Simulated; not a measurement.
Settings compared: Na$_{3}$Cd$_{2}$

Launch command:

```bash
dft run input.yaml --threads 1 --pin off --max-ram 2560MiB --backend cpu --events-out ev --progress --plain --runs-dir out
```

Input:

```yaml
crystal:
  lattice:
    - [8.243468, 0.0, 0.0]
    - [0.0, 6.838093, 0.0]
    - [0.0, 0.0, 5.558573]
  atoms:
    - { symbol: Na, position: [0.5, 0.0, 0.0] }
    - { symbol: Cd, position: [0.5, 0.5, 0.5] }
    - { symbol: Na, position: [0.0, 0.0, 0.5] }
    - { symbol: Cd, position: [0.5, 0.0, 0.5] }
    - { symbol: Na, position: [0.0, 0.0, 0.0] }
  symmetry: { tolerance: 0.0003 }
kpoints:
  mp_grid: { grid: [3, 3, 3], shift: [0, 0, 0] }
magnetization:
  spin_polarized: false
scf:
  occupations: { method: fermi_dirac, width: 0.035 }
hamiltonian:
  pseudopotentials: { kind: paw }
  xc: pbe
basis:
  ecutwfc: 420
output:
  forces: true
  stress: true
  eigenvalues: true
```

Origin of the cell: a known structure type with other elements, at an estimated volume, so it need not be a known compound.

Output of this run (shortened):

```
Pseudopotentials: kind: paw
Pseudopotential: Na, paw, valence charge 9, recommended cutoff 420 eV (normal), Na.paw
Pseudopotential: Cd, paw, valence charge 20, recommended cutoff 420 eV (normal), Cd.paw
Functional definition: PBE
  exchange = pbe_x(kappa = kappa, mu = beta*pi^2/3)
  correlation = pbe_c(beta = beta)
Crystal: 5 atoms, lattice volume = 313.335 Å³
Basis set: ecut = 420 eV, 6119 PW (Γ), exchange–correlation on 120×96×80 points (8 copies of the dense FFT grid, shifted against one another)
Bands: 41, of which v1, the nominal top of the filled ones, is band 34 counted from 1 (33 counted from 0)
Symmetry: 8 space group operations
Space group: Pmmm (ITA 47), of the structure as read, at distance tolerance 2.0e-3 Å
k-points: 8 of 27
[… 4 lines left out …]
Initial density: superposition of atomic densities (neutral atoms: chi_scale 0, normalization atom), corrected by the library's trained network
Functional: x = pbe(κ = 0.804, μ = 0.219515), c = pbe(β = 0.066725)
SCF iter   1: F=—  HF=-20965.813027 eV  Δρ=3.09e-3  dr2=1.84e-1
SCF iter   2: F=—  HF=-20965.768521 eV  Δρ=1.22e-3  dr2=1.25e-2  defer=13
SCF iter   3: F=—  HF=-20965.768092 eV  Δρ=7.67e-4  dr2=1.82e-3  defer=5
SCF iter   4: F=—  HF=-20965.768143 eV  Δρ=6.52e-4  dr2=1.02e-3  defer=5
SCF iter   5: F=—  HF=-20965.767868 eV  Δρ=2.13e-4  dr2=1.04e-4  defer=5
SCF iter   6: F=—  HF=-20965.767852 eV  Δρ=4.40e-5  dr2=7.14e-6  defer=5
SCF iter   7: F=—  HF=-20965.767803 eV  Δρ=1.01e-5  dr2=2.85e-7  defer=5
SCF iter   8: F=-20965.767803 eV  HF=-20965.767803 eV  Δρ=5.21e-6  dr2=7.83e-8
SCF 1 converged in 8 iterations: F = -20965.767803 eV  dr2 = 7.83e-8
SCF converged after 8 iterations
Free energy (F): -20965.767803 eV
Harris-Foulkes:  -20965.767803 eV  (|F-HF|=5.65e-8)
Internal energy: -20965.760567 eV  (E = F + TS)
E sigma→0 (E₀):  -20965.764185 eV
Entropy (-TS):   -0.007236 eV (-1.447 meV/atom)
Fermi energy:    1.085784 eV
--- Per-component energies (eV) ---
  E_band       = -2063.165219
  E_kinetic    = 1370.673476
  E_local      = -16251.135591  (includes V_loc(G=0)·N_el)
  E_nonlocal   = 408.911776
  E_hartree    = 7097.771545
  E_xc         = -465.999860
  E_vxc        = -587.325919  (∫ρ·V_xc dr)
  E_paw        = -8955.025075  (= ΣΔE_a)
  E_vpaw       = -1199.820817  (= ΣTr[D̂ρ^β])
  E_aug_tail   = -0.000059  (compensation charges beyond the density's cutoff)
  E_ewald      = -4170.956779
  E_smearing   = -0.007236  (= −TS)
  Σ components = -20965.767803   (vs F -20965.767803, Δ=0.00e0)
--- Forces (eV/Å), atoms counted from 1 ---
  atom   1  Na    -0.000000    -0.000000     0.000000
  atom   2  Cd     0.000000     0.000000     0.000000
  atom   3  Na     0.000000     0.000000     0.000000
  atom   4  Cd     0.000000     0.000000     0.000000
  atom   5  Na     0.000000     0.000000     0.000000
  max |Σ_I F_I| component: 0.0 eV/Å
--- Stress (GPa, compression-positive) ---
       -1.577474       0.000000       0.000000
        0.000000      -0.617528       0.000000
        0.000000       0.000000       3.315628
  P = ⅓ Tr σ = 0.3735 GPa (3.735 kbar)
```

The same input was run again with these changes:

1. `hamiltonian.xc` pbe → rpbe
2. `crystal.symmetry` { tolerance: 0.0003 } → { detect: false }; `hamiltonian.xc` pbe → pbesol
3. `scf.eigensolver.kind` default → davidson; `basis.precision` default → f64; `hamiltonian.dispersion` default → d3bj
4. `hamiltonian.pseudopotentials` { kind: paw } → { kind: paw, source: jth }

| run | end | SCF iterations | P (GPa) | max force component (eV/Å) | moment (μB) | ΔE(σ→0) (meV/atom) |
| --- | --- | --- | --- | --- | --- | --- |
| base | converged | 8 | 0.37 | 0.000 | – | 0 |
| 1 | converged | 9 | 0.75 | 0.000 | – | – |
| 2 | converged | 8 | 0.06 | 0.000 | – | – |
| 3 | converged | 8 | 0.31 | 0.000 | – | – |
| 4 | input refused | 0 | – | – | – | – |

Energies are compared only where functional, datasets, charge and starting cell are the same.

Caveats of the base run: no moments, though an odd count or open d shells may carry them; the k mesh is coarse if the cell is a metal.

Run 1: forces of this functional can be a tenth off on datasets made under PBE.

Time of the base run: 4.8 s of wall time on 1 CPU thread(s) of a shared host, from the program's own first density.
